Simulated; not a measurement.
**BeTe, first-principles data**

BeTe:
```xyz
6
Lattice="4.0225 0.0000 0.0000 -2.0113 3.4836 0.0000 0.0000 0.0000 8.9626" Properties=species:S:1:pos:R:3 pbc="T T T"
Be     2.0113     0.0000     4.4813
Be    -1.0056     1.7418     1.4938
Be     1.0056     1.7418     7.4688
Te     2.0113     0.0000     0.0000
Te    -1.0056     1.7418     5.9751
Te     1.0056     1.7418     2.9875
```

Space group P6_222 (No. 180); conventional cell a = 4.023 Å, b = 4.023 Å, c = 8.963 Å, α = 90.00°, β = 90.00°, γ = 120.00°.

Method: plane-wave PAW PBE. Structure relaxed to zero pressure with the same functional. Other levels are named where they apply.

### Cell and energy

* **Volume per atom**: 20.93 Å³
* **Density**: 5.42 g/cm³
* **Formation energy from the elements (no fitted shifts)**: -0.11 eV/atom

### Electronic structure

- Band gap = 1.40 eV (indirect)
- Valence-band maximum = at Γ
- Conduction-band minimum = on the M–K line, 13 % of the way from M (6 equivalent valleys)
- Smallest direct gap on the standard path = 2.43 eV
- Electron effective mass = 0.18, 0.42, 0.45 mₑ (principal values)
- Hole effective mass = 0.16, 3.7, 3.7 mₑ (principal values)

### Mechanics

Bulk modulus (Birch–Murnaghan fit): 61.3 GPa
Pressure derivative B′: 4.1

A made-up cell: these elements were put on the sites of a structure type; neither database checked (COD, Materials Project) lists it. COD files the formula under space group No. 216. Its standing as an ambient phase is unchecked. The cell was relaxed with PBE under the symmetry of its start; its stability against distortions is not shown here. The references are the lowest solids computed at this level, not always the standard phases. Scalar-relativistic: spin–orbit coupling is off unless named, which matters more the heavier the elements.

Potentials: the later of the program's two PAW sets.
